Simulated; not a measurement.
## GaCo2: balancing the decomposition

The calculation used DFT PBE, scalar-relativistic, plane waves, PAW. All cells share a 420 eV cutoff and Γ-centred k meshes spaced at most about 0.3 Å⁻¹ (about 0.25 or finer for metals, 2π included). Spin is collinear in cells that carry moments; the others ran without spin or lost their moments.

Formation energies are uncorrected and refer to the elements' standard structures at the same level.

These are static total energies at zero pressure. The magnetic state reached may not be the lowest.

A trial structure of GaCo2 (reached from: random cell; relaxed: space group P6/mmm (No. 191), a = 4.252 Å, c = 2.547 Å) has a formation energy of 0.319 eV/atom. At its composition the lowest mixture among the elements and 4 reference phases computed alike (others may be missing) consists of these:

```csv
phase,source,ΔE_f (eV/atom)
Co (solid),element,-0.001
GaCo (Pm-3m),Materials Project,-0.255
```

The lowest database cell of Co (-0.001) lies slightly below the reference, hence the non-zero entry.

Problem. Write the balanced decomposition and find its energy per atom, per formula unit and per mole of formula units.

Solution. Balancing Ga and Co gives GaCo2 → Co + GaCo. The left side holds 3 atoms, and the products take 1/3 (Co) and 2/3 (GaCo) of them. The mixture therefore lies at 1/3 × (-0.001) + 2/3 × (-0.255) = -0.170 eV/atom. The reaction energy is -0.170 − (0.319) = -0.489 eV/atom. Times 3 atoms that is -1.467 eV per GaCo2, and times 96.485 it is -142 kJ per mole of GaCo2. Decomposition is downhill, so the trial structure is unstable against this mixture.
